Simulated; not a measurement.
ZnO:
```cif
data_OZn
_chemical_formula_sum 'Zn1 O1'
_space_group_name_H-M_alt 'P 1'
_space_group_IT_number 1
_cell_length_a 3.06171
_cell_length_b 3.06171
_cell_length_c 3.06171
_cell_angle_alpha 60.000
_cell_angle_beta 60.000
_cell_angle_gamma 60.000
loop_
_space_group_symop_operation_xyz
  'x, y, z'
loop_
_atom_site_label
_atom_site_type_symbol
_atom_site_fract_x
_atom_site_fract_y
_atom_site_fract_z
_atom_site_occupancy
Zn1 Zn 0.50000 0.50000 0.50000 1
O1 O 0.00000 0.00000 0.00000 1
```

Relaxed with PBE. Independent-particle spectrum: no excitons, no local fields, no scissors shift; 0.1 eV broadening; ε₁ of the summed bands alone.

Question: Tabulate the dielectric function from PBE in a plane-wave PAW code.

Answer: 

```csv
E (eV),ε₁ xx,ε₂ xx
0.0,5.39,0.00
0.4,5.42,0.00
0.8,5.50,0.00
1.2,5.66,0.00
1.6,5.96,0.00
2.0,6.84,0.28
2.4,6.70,1.35
2.8,6.43,1.81
3.2,6.21,2.17
3.6,6.02,2.47
4.0,5.83,2.73
4.4,5.68,2.98
4.8,5.63,3.24
5.2,5.75,3.76
5.6,4.42,4.69
6.0,3.99,3.90
6.4,4.52,3.42
6.8,6.70,5.42
7.2,1.86,7.91
7.6,0.22,5.41
8.0,0.36,3.54
8.4,1.44,2.78
8.8,1.92,2.93
9.2,2.13,3.53
9.6,1.47,3.82
10.0,0.86,3.41
10.4,0.98,2.56
10.8,1.54,2.25
11.2,2.18,2.38
11.6,2.73,3.15
12.0,1.95,3.73
```

Question: From ε at 3.4 eV (xx: 6.12 + 2.33i), find n, k, the normal reflectivity and the absorption coefficient.

Answer: n = 2.52, k = 0.463, R = 20 %, α = 2kE/ħc = 160000 cm⁻¹.

With all bands, ε∞ without local fields is 5.61. DFPT, with local fields, gives 5.56.

Space group Fm-3m (rock salt). This is a known high-pressure phase of the composition, computed here at zero pressure and temperature. The cell was relaxed with PBE under the symmetry of its start; phonons on a q-mesh show no instability.

Potentials: the later of the program's two PAW sets.
